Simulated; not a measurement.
Input file for the program:

Input:
```yaml
crystal:
  lattice:
    - [3.1635898245, 0.0, 0.0]
    - [-1.5817949123, 2.7397491552, 0.0]
    - [0.0, 0.0, 7.4389810505]
  atoms:
    - { symbol: Ga, position: [0.5, 0.0, 0.5] }
    - { symbol: Ga, position: [0.0, 0.5, 0.1666666667] }
    - { symbol: Ga, position: [0.5, 0.5, 0.8333333333] }
    - { symbol: N, position: [0.5, 0.0, 0.0] }
    - { symbol: N, position: [0.0, 0.5, 0.6666666667] }
    - { symbol: N, position: [0.5, 0.5, 0.3333333333] }
kpoints:
  mp_grid: { grid: [10, 10, 4] }
  band_path:
    path:
      - [[0.0, 0.0, 0.0], [0.5, 0.0, 0.0], [0.3333333333, 0.3333333333, 0.0], [0.0, 0.0, 0.0], [0.0, 0.0, 0.5], [0.5, 0.0, 0.5], [0.3333333333, 0.3333333333, 0.5], [0.0, 0.0, 0.5]]  # Γ-M-K-Γ-A-L-H-A
      - [[0.5, 0.0, 0.5], [0.5, 0.0, 0.0]]  # L-M
      - [[0.3333333333, 0.3333333333, 0.5], [0.3333333333, 0.3333333333, 0.0]]  # H-K
      - [VBM, CBM]
    npoints: 12
basis: { xc_grid: 2 }
hamiltonian:
  xc: pbe
  pseudopotentials: { kind: paw }
scf:
  n_extra_bands: 12
  convergence: { dr2_threshold: 0.0000000001 }
  occupations: { method: fixed }
checkpoint: { write: static.run }
output:
  forces: true
  stress: true
  eigenvalues: true
  cutoff_correction: 700 eV
  dos:
    e_range: [-15.0, 12.0]
    de: 0.05
    nscf_kmesh: { grid: [15, 15, 6] }
    projected: { site_lists: { cell: [Ga, N] } }
```

Output (shortened):

```
Pseudopotential: Ga, paw, valence charge 13
Pseudopotential: N, paw, valence charge 5
Functional definition: PBE
Crystal: 6 atoms, lattice volume = 64.477 Å³
Basis set: ecut = 420 eV, 1261 PW (Γ), exchange–correlation on 48×48×100 points (8 copies of the dense FFT grid, shifted against one another)
Bands: 39, of which v1, the nominal top of the filled ones, is band 27 counted from 1 (26 counted from 0)
Symmetry: 12 space group operations
Space group: P6222 (ITA 180), of the structure as read, at distance tolerance 4.0e-5 Å
k-points: 42 of 400 (time reversal used)
SCF iter   1: F=—  HF=-12501.516749 eV  |F-HF|=—  |Δ(HF+E_count)|=         —  Δρ=3.38e-3  dr2=3.17e-3  ethr=1.77e-3  ⟨swp⟩=4.8  Hψ=5231  notcnv=0  defer=352
preconditioner: auto → Resta (q_TF=auto, 2.649 Å⁻¹)
SCF iter   2: F=—  HF=-12501.516675 eV  |F-HF|=—  |Δ(HF+E_count)|=   7.45e-5  Δρ=1.75e-3  dr2=8.88e-4  ethr=5.88e-6  ⟨swp⟩=2.0  Hψ=3011  notcnv=0  defer=419
SCF iter   3: F=—  HF=-12501.516570 eV  |F-HF|=—  |Δ(HF+E_count)|=   1.05e-4  Δρ=3.83e-4  dr2=9.94e-5  ethr=1.65e-6  ⟨swp⟩=2.1  Hψ=2645  notcnv=0  defer=419
SCF iter   4: F=—  HF=-12501.516539 eV  |F-HF|=—  |Δ(HF+E_count)|=   3.09e-5  Δρ=1.33e-4  dr2=5.99e-6  ethr=1.84e-7  ⟨swp⟩=2.0  Hψ=2507  notcnv=0  defer=211
SCF iter   5: F=—  HF=-12501.516537 eV  |F-HF|=—  |Δ(HF+E_count)|=   2.02e-6  Δρ=5.48e-5  dr2=1.36e-6  ethr=1.11e-8  ⟨swp⟩=2.0  Hψ=2166  notcnv=0  defer=211
SCF iter   6: F=—  HF=-12501.516540 eV  |F-HF|=—  |Δ(HF+E_count)|=   3.36e-6  Δρ=1.07e-5  dr2=6.82e-8  ethr=2.52e-9  ⟨swp⟩=2.9  Hψ=2949  notcnv=0  defer=211
SCF iter   7: F=—  HF=-12501.516540 eV  |F-HF|=—  |Δ(HF+E_count)|=   5.66e-9  Δρ=3.57e-6  dr2=4.53e-9  ethr=1.26e-10  ⟨swp⟩=2.2  Hψ=2000  notcnv=0  defer=211
SCF iter   8: F=-12501.516540 eV  HF=-12501.516540 eV  |F-HF|=2.55e-11  |Δ(HF+E_count)|=   4.00e-9  Δρ=4.38e-7  dr2=9.30e-11  ethr=1.00e-12  ⟨swp⟩=7.9  Hψ=8811  notcnv=0
SCF 1 converged in 8 iterations: F = -12501.516540 eV  dr2 = 9.30e-11
NSCF: frozen V_eff on 28 k-points
NSCF: frozen V_eff on 28 k-points
NSCF: frozen V_eff on 16 k-points
NSCF: frozen V_eff on 6 k-points
NSCF: frozen V_eff on 6 k-points
NSCF: frozen V_eff on 6 k-points
NSCF: frozen V_eff on 3 k-points
NSCF: frozen V_eff on 3 k-points
NSCF: frozen V_eff on 3 k-points
NSCF: frozen V_eff on 124 k-points
NSCF: frozen V_eff on 108 k-points
SCF converged after 8 iterations
Free energy (F): -12501.516540 eV
Harris-Foulkes:  -12501.516540 eV  (|F-HF|=2.55e-11)
Internal energy: -12501.516540 eV  (E = F + TS)
E sigma→0 (E₀):  -12501.516540 eV
Estimated correction to a cutoff of 700 eV: -0.022884 eV
Fermi energy:    10.770359 eV
--- Per-component energies (eV) ---
  E_band       = 30.790213
  E_kinetic    = 737.048240
  E_local      = -5481.524891  (includes V_loc(G=0)·N_el)
  E_nonlocal   = 1423.842895
  E_hartree    = 2533.208500
  E_xc         = -385.000138
  E_vxc        = -400.677402  (∫ρ·V_xc dr)
  E_paw        = -6361.881781  (= ΣΔE_a)
  E_vpaw       = -1314.315396  (= ΣTr[D̂ρ^β])
  E_aug_tail   = 0.000128  (compensation charges beyond the density's cutoff)
  E_ewald      = -4967.209494
  E_smearing   =  0.000000  (= −TS)
  E_closure    =  0.000000  (closes the sum)
  Σ components = -12501.516540   (vs F -12501.516540, Δ=0.00e0)
  [band-id]    e_kinetic+e_local+e_nonlocal+2·e_hartree+e_vxc+e_vpaw+e_augmentation_tail = 30.790575   (vs E_band 30.790213, Δ=3.62e-4)
--- Forces (eV/Å), atoms counted from 1 ---
  atom   1  Ga     0.00000000     0.00000000     0.00000000
  atom   2  Ga     0.00000000     0.00000000     0.00000000
  atom   3  Ga     0.00000000     0.00000000     0.00000000
  atom   4  N      0.00000000     0.00000000     0.00000000
  atom   5  N      0.00000000     0.00000000     0.00000000
  atom   6  N      0.00000000     0.00000000     0.00000000
  max |Σ_I F_I| component: 2.43e-17 eV/Å
--- Stress (GPa, compression-positive) ---
        0.017427       0.000000       0.000000
        0.000000       0.017427       0.000000
        0.000000       0.000000       0.027009
  P = ⅓ Tr σ = 0.0206 GPa (0.206 kbar)
--- Band table (eV; the first three rows and the last of 42) ---
  k-point 0: bands = ["-5.5117", "-4.1523", "-4.1523", "-3.0611", "-3.0611", "-3.0208", "-2.9779", "-2.9779", "-2.9670", "-2.9666", "-2.9666", "-2.9573", "-2.8921", "-2.8921", "-2.8295", "-2.7538", "-2.4588", "-2.4588", "5.1500", "5.1500", "8.6679", …
  k-point 1: bands = ["-5.3976", "-4.6091", "-3.8701", "-3.1292", "-3.0326", "-3.0155", "-3.0144", "-2.9673", "-2.9606", "-2.9397", "-2.9367", "-2.9344", "-2.9123", "-2.8756", "-2.8268", "-2.7825", "-2.7063", "-2.0519", "3.9620", "6.6485", "8.7960", "9.6628", …
  k-point 2: bands = ["-5.0740", "-5.0740", "-3.7848", "-3.1538", "-3.0385", "-3.0385", "-3.0327", "-2.9442", "-2.9442", "-2.9229", "-2.9217", "-2.9217", "-2.8696", "-2.8582", "-2.8582", "-2.8025", "-2.8025", "-1.8178", "3.4744", "8.2221", "8.2221", "9.1536", …
  k-point 41: bands = ["-4.2335", "-4.2138", "-4.0264", "-3.1746", "-3.0129", "-2.9930", "-2.9745", "-2.9534", "-2.9529", "-2.9207", "-2.8930", "-2.8844", "-2.7768", "-2.7725", "-2.7216", "-1.5756", "-0.9755", "-0.6402", "3.8677", "4.7853", "5.8090", …
```

Cost: around 26 core-seconds (rough) on shared cores.

Space group P6_222. The start of the workflow was typed in or built on a structure type; neither database checked (COD, Materials Project) lists it. It is not the phase usual at ambient conditions (space group No. 186, 216). The PBE relaxation kept the symmetry of its start; its stability against distortions is not shown here. Scalar-relativistic: spin–orbit coupling is off unless named, which matters more the heavier the elements.

Potentials: the later of the program's two PAW sets.

The program is a plane-wave DFT code.
